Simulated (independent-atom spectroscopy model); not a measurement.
# Angle-resolved photoemission from 1.2 nm InSb on MgO

Calculated: angle-resolved photoelectron peak ratio of a uniform film on a substrate, with effective attenuation lengths from TPP-2M inelastic mean free paths (nominal band gaps) corrected for elastic scattering by the single-scattering albedo, Dirac-Hartree-Slater cross sections, magic-angle geometry in the dipole approximation. Angles are from the surface normal. Film InSb (5.35 g/cm³) on MgO (3.58 g/cm³), photon energy 9251.7 eV, peaks Sb 2p3/2 (film) and Mg 1s (substrate).

Attenuation lengths: 8.58 nm for the film peak in the film, 12.7 nm for the substrate peak in the film and 12.8 nm in the substrate.

The ratio is R = R∞·[1 − exp(−d/(L_f cos θ))]/exp(−d/(L_s cos θ)), with L_f and L_s the first two lengths and R∞ = 2.283 the ratio of the bulk signals, which holds the third.

```
emission angle (°)  film/substrate ratio
                 0                 0.327
                10                 0.333
                20                 0.349
                30                 0.380
                40                 0.431
                45                 0.468
                50                 0.517
                55                 0.582
```
